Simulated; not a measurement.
ZnO:
Space group Fm-3m (No. 225); a = 4.330 Å, b = 4.330 Å, c = 4.330 Å, α = 90.00°, β = 90.00°, γ = 90.00°

```tsv
atom	site	symmetry	x	y	z
Zn	4b	m-3m	0.5000	0.5000	0.5000
O	4a	m-3m	0.0000	0.0000	0.0000
```
(The calculation used a cell of 2 atoms; values per cell refer to that cell.)

Relaxed with PBE.

Q: Decompose the optical modes at the zone centre into irreducible representations, and say which are infrared and Raman allowed.

A: Point group m-3m: Γ_opt = T1u. Infrared: T1u. Raman: none.

Q: Assign frequencies (DFPT, DFT-PBE with PAW potentials; without the LO–TO term).

A: T1u 204 cm⁻¹.

This is a known high-pressure phase of the composition, computed here at zero pressure and temperature. Symmetry was held in the PBE relaxation; phonons on a q-mesh show no instability.

Potentials: the later of the program's two PAW sets.
